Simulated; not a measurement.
MgO:
```
CELL_PARAMETERS angstrom
      2.65968     0.00000     0.00000
      0.00000     2.65968     0.00000
      0.00000     0.00000     2.65968
ATOMIC_POSITIONS crystal
  Mg 0.00000 0.00000 0.00000
  O  0.50000 0.50000 0.50000
```

Relaxed with PBE.

Give charges and volumes of the independent atoms from Bader basins, plane-wave PAW PBE.



| atom | Bader charge (e) | Bader volume (Å³) |
|---|---|---|
| Mg1 | +1.70 | 5.0 |
| O2 | -1.70 | 13.8 |

Space group Pm-3m (CsCl type). This is a known high-pressure phase of the composition, computed here at zero pressure and temperature. Symmetry was held in the PBE relaxation. At this level the phase is dynamically unstable (imaginary phonons).

Potentials: the later of the program's two PAW sets.
